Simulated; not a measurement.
NaNbO3:
```cif
data_Na4Nb4O12
_chemical_formula_sum 'Na4 Nb4 O12'
_space_group_name_H-M_alt 'Pnma'
_space_group_IT_number 62
_space_group_name_Hall '-P 2ac 2n'
_cell_length_a 5.52321
_cell_length_b 7.77494
_cell_length_c 5.45993
_cell_angle_alpha 90.000
_cell_angle_beta 90.000
_cell_angle_gamma 90.000
loop_
_atom_site_label
_atom_site_type_symbol
_atom_site_symmetry_multiplicity
_atom_site_Wyckoff_symbol
_atom_site_fract_x
_atom_site_fract_y
_atom_site_fract_z
_atom_site_occupancy
Na1 Na 4 c 0.02422 0.75000 0.49579 1
Nb1 Nb 4 a 0.00000 0.00000 0.00000 1
O1 O 4 c 0.01316 0.25000 0.06742 1
O2 O 8 d 0.21361 0.03452 0.71274 1
```

Relaxed with PBEsol. PBEsol (plane waves, PAW) gives a gap of 2.05 eV.

### Question
What gap does HSE06 give on the same cell (PAW)?

### Answer
3.40 eV, 1.35 eV more. The hybrid was solved on a coarser mesh and at special points; its gap is the smallest among all of these.

```csv
k,v1 PBEsol,c1 PBEsol,v1 HSE06,c1 HSE06
Γ,-0.01,2.05,-0.01,3.40
X,-0.40,3.38,-0.41,4.78
Z,-0.30,3.43,…,…
U,-0.02,2.10,-0.02,3.46
Y,-0.04,2.14,…,…
S,-0.41,3.97,-0.44,5.47
T,-0.33,3.99,…,…
R,-0.38,3.42,…,…
```

### Question
Top valence (v1) and lowest conduction level (c1) in eV from each method's valence maximum (which need not be a listed point): supply the withheld HSE06 values.

### Answer

- R, v1 HSE06: -0.41
- R, c1 HSE06: 4.82
- T, v1 HSE06: -0.35
- T, c1 HSE06: 5.49
- Z, v1 HSE06: -0.32
- Z, c1 HSE06: 4.84
- Y, v1 HSE06: -0.05
- Y, c1 HSE06: 3.49

Cost on shared cores: the PBEsol run (SCF on a 5×4×5 mesh, then bands and DOS) about 12 core-minutes (a rough figure), the HSE06 run (SCF on 3×2×3, then a few points) around 14 core-minutes (rough); the tasks are unlike.

Symmetry was held in the PBEsol relaxation. No spin polarisation was allowed. Spin–orbit coupling is left out wherever it is not named.

Potentials: the later of the program's two PAW sets.
